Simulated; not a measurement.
GaCuSe₂ (chalcopyrite, I-42d) at seven volumes, HSE06 in a plane-wave PAW code, shape and atoms relaxed at each. One row is withheld.

```csv
V (Å³/atom),P (GPa),gap on the k-mesh (eV)
20.170,7.73,1.76
20.835,4.69,1.61
21.500,2.13,1.48
22.165,-0.01,1.36
22.830,?,?
23.495,-3.30,1.15
24.160,-4.54,1.05
```

Fit the shown pressures and predict the withheld one.

Third-order Birch–Murnaghan: P = (3/2)B₀(x^(7/2) − x^(5/2))[1 + (3/4)(B′ − 4)(x − 1)] with x = (V₀/V)^(2/3). Least squares on the six rows gives V₀ = 22.163 Å³/atom, B₀ = 65.09 GPa, B′ = 4.91. At V = 22.830, x = 0.9804 and P = -1.79 GPa. The run itself gave -1.80 GPa.

Do the same for the gap.

A parabola in y = ln(V/V₀) gives E_g = 1.36 + (-3.9)y + (4)y² eV; at y = 0.0297 that is 1.25 eV. The run gave 1.25 eV.

The cell was relaxed with HSE06 under the symmetry of its start. No spin polarisation was allowed. Scalar-relativistic: spin–orbit coupling is off unless named, which matters more the heavier the elements.

Potentials: the later of the program's two PAW sets.
